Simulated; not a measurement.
Simulated powder pattern, Cu Kα, λ = 1.54184 Å (kinematic, ideal powder, no thermal factors, no anomalous dispersion; the 30 strongest lines at most, above 1 %, up to 2θ = 90°):

```csv
2θ (°),d (Å),I/Imax (%)
28.43,3.140,100
32.94,2.719,14
47.27,1.923,61
56.09,1.640,42
58.82,1.570,3.8
69.08,1.360,9.4
76.32,1.248,16
78.68,1.216,4.4
87.97,1.110,20
```

The pattern belongs to a structure relaxed with the unnamed program at the PBEsol level (PAW).

Q: Pick the material that matches.
A. ZnGeP2, chalcopyrite
B. Re, hcp (Mg type)
C. Pd, fcc (Cu type)
D. GaP, zinc blende

A: D, GaP, zinc blende

Q: Give the lattice parameters.

A: a = 5.438 Å.

Space group F-43m (zinc blende). Symmetry was held in the PBEsol relaxation. Spin–orbit coupling is left out wherever it is not named.

Potentials: the later of the program's two PAW sets.
